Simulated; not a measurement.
AlP (zinc blende, F-43m), r²SCAN (plane waves, PAW): ε∞ = 7.32, cell volume 41.11 Å³. Infrared-active transverse modes:

```tsv
ω_TO (cm⁻¹)	oscillator strength S_xx (e²/amu)
439.4	0.3501
```

Task: Compute the static dielectric constant.

Result: Each mode adds (4.921e7/V) S/ω²: 2.17. So ε0 = 9.49.

Task: What LO frequency does the Lyddane–Sachs–Teller relation give?

Result: ω_LO = ω_TO √(ε0/ε∞) = 500 cm⁻¹.

The cell was relaxed with r²SCAN under the symmetry of its start; phonons on a q-mesh show no instability.

Potentials: the earlier of the program's two PAW sets.
